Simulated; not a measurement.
Task: Each is relaxed and computed with r²SCAN in a plane-wave PAW code. Which is the only metal?
A. LiCrS2, P-3m1 (Li on 1b, Cr on 1a, S on 2d)
B. BN, zinc blende
C. Cr3B4, Immm (Cr on 4i, B on 4i, Cr on 2b, B on 4j)
D. Cr2O3, corundum

Result: C, Cr3B4, Immm (Cr on 4i, B on 4i, Cr on 2b, B on 4j). Cr3B4: metal; Cr2O3: gap 2.58 eV (indirect); BN: gap 5.00 eV (indirect); LiCrS2: gap 1.60 eV (indirect). Spin orders computed, not proven ground states: Cr3B4, Immm (Cr on 4i, B on 4i, Cr on 2b, B on 4j) ferromagnetic; Cr2O3, corundum antiferromagnetic; LiCrS2, P-3m1 (Li on 1b, Cr on 1a, S on 2d) ferromagnetic. Standing as an ambient phase not checked: Cr3B4, Immm (Cr on 4i, B on 4i, Cr on 2b, B on 4j); LiCrS2, P-3m1 (Li on 1b, Cr on 1a, S on 2d). All cells were relaxed under the symmetry of their starts (and spin orders); stability against distortions was not tested throughout. No Hubbard U is applied.

Potentials: the later of the program's two PAW sets.
